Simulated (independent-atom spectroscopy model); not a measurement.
# X-ray reflectivity of CuO / ZnO / MoSe₂ / Cu / Al₂O₃

Calculated: specular X-ray reflectivity by Parratt recursion with Névot-Croce roughness and Henke factors; no beam divergence or background; θ is the grazing angle of incidence, not 2θ. Photon energy 17479.3 eV; layers from the top.

```csv
layer,density (g/cm³),thickness (nm),roughness of its top (nm)
CuO,5.99,4.07,0.88
ZnO,4.95,54.9,0.3
MoSe₂,6,5.98,0.33
Cu,8.78,2.38,0.53
Al₂O₃,3.95,substrate,0.38
```

(θ (°), log₁₀ R): (0.060, -0.01), (0.070, -0.02), (0.080, -0.02), (0.090, -0.02), (0.100, -0.03), (0.110, -0.03), (0.120, -0.04), (0.130, -0.06), (0.140, -0.11), (0.150, -0.36), (0.160, -0.55), (0.170, -1.24), (0.180, -0.80), (0.190, -1.32), (0.200, -1.02), (0.210, -1.73), (0.220, -1.15), (0.230, -2.29), (0.240, -1.35), (0.250, -1.83), (0.260, -1.83), (0.270, -1.58), (0.280, -3.12), (0.290, -1.72), (0.300, -2.00), (0.310, -2.65), (0.320, -1.83), (0.330, -2.53), (0.340, -2.40), (0.350, -2.01), (0.360, -3.08), (0.370, -2.39), (0.380, -2.23), (0.390, -3.42), (0.400, -2.48), (0.410, -2.47), (0.420, -3.48), (0.430, -2.63), (0.440, -2.73), (0.450, -3.48), (0.460, -2.81), (0.470, -3.00), (0.480, -3.49), (0.490, -3.00), (0.500, -3.28), (0.510, -3.50), (0.520, -3.18), (0.530, -3.54), (0.540, -3.51), (0.550, -3.33), (0.560, -3.76), (0.570, -3.53), (0.580, -3.46), (0.590, -3.94), (0.600, -3.58), (0.610, -3.57), (0.620, -4.14), (0.630, -3.69), (0.640, -3.69), (0.650, -4.38)

The reflectivity stays below one half from 0.15° on. Away from its ends the grid shows 18 minima deeper than 0.02 in log₁₀ R, and log₁₀ R is -4.4 at 0.65°. Above the critical angle this step would barely resolve the fastest fringes.
